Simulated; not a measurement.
Al2HgS4 (space group I-4)

```xyz
7
Lattice="-2.7899 2.7899 5.1180 2.7899 -2.7899 5.1180 2.7899 2.7899 -5.1180" Properties=species:S:1:pos:R:3 pbc="T T T"
Al     2.7899     0.0000     2.5590
Al     0.0000     0.0000     5.1180
Hg     0.0000     0.0000     0.0000
S      1.3008    -1.2278     3.7338
S      1.5621     1.4890     1.3842
S      1.4890     4.0176    -1.3842
S      1.2278     1.3008     6.5021
```

This relaxed cell (volume V₀) is scaled evenly in all directions, its shape held. The atoms relax within the cell's symmetry.

Calculation: r2SCAN (plane waves to 500 eV, PAW, scalar-relativistic). k mesh 8×8×8 (Γ-centred), Fermi-Dirac smearing 0.05 eV. Energies are smeared free energies. Compression counts positive. With the shape held, the modulus is that of even scaling; a crystal free to change shape is softer. Al2HgS4 was relaxed with its symmetry unable to fall. Spin-orbit coupling is left out, though Hg is heavy. ΔE is measured from the relaxed starting cell.

```tsv
V (Å³/atom)	ΔE (meV/atom)
21.397	12.4
21.670	7.8
21.943	4.3
22.216	1.9
22.489	0.5
22.763	0.0
23.036	0.4
23.309	1.7
23.582	withheld
23.855	6.7
24.128	10.2
```

Task: Fit a third-order Birch-Murnaghan form (E₀, V₀, B₀, B₀′ free) to the given rows and predict ΔE at V = 23.582.

Result: Least squares on the 10 given rows: ΔE = E₀ + (9V₀B₀/16)·y²·[2 + (B₀′ − 4)y], y = (V₀/V)^(2/3) − 1, with V₀ = 22.766 Å³/atom, B₀ = 43.94 GPa (160.2 GPa = 1 eV/Å³; the term in eV is multiplied by 1000), B₀′ = 3.55, E₀ = 0.00 meV/atom; root-mean-square residual 0.02 meV/atom. At 23.582 the fit gives 3.8 meV/atom; the calculation gives 3.8 meV/atom, the same to the digits shown. For the pressure the fit gives -1.45 GPa against the computed -1.45 GPa.

(A scan under strain: stresses follow from slopes of the energy per volume, elastic moduli from its curvatures.)
